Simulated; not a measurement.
AgF2 in space group Pbca (No. 61; Ag on 4a, F on 8c) at seven volumes, PBEsol in a plane-wave PAW code, shape and atoms relaxed at each. One row is withheld.

| V (Å³/atom) | P (GPa) |
|---|---|
| 12.784 | 5.78 |
| 13.206 | 3.34 |
| 13.627 | 1.42 |
| 14.049 | 0.00 |
| 14.470 | ? |
| 14.891 | -1.61 |
| 15.313 | -1.94 |

**Question.** Fit the shown pressures and predict the withheld one.

**Answer.** P = (3/2)B₀(x^(7/2) − x^(5/2))[1 + (3/4)(B′ − 4)(x − 1)] with x = (V₀/V)^(2/3). Least squares on the six rows gives V₀ = 14.063 Å³/atom, B₀ = 37.9 GPa, B′ = 10.67. At V = 14.470, x = 0.9812 and P = -0.93 GPa. The run itself gave -0.98 GPa.

The first step of the workflow began from a Materials Project structure, measured or hypothetical; the Crystallography Open Database files this formula in space group No. 61, but the cells were not matched. Its standing as an ambient phase is unchecked. The PBEsol relaxation kept the symmetry of its start, as lowered by the spin order; of distortions, only those at the zone centre were tested. Magnetic state: antiferromagnetic, the only order reached (a run set up as ferromagnetic also ended in it), not a proven ground state. No Hubbard U is applied.

Potentials: the later of the program's two PAW sets.
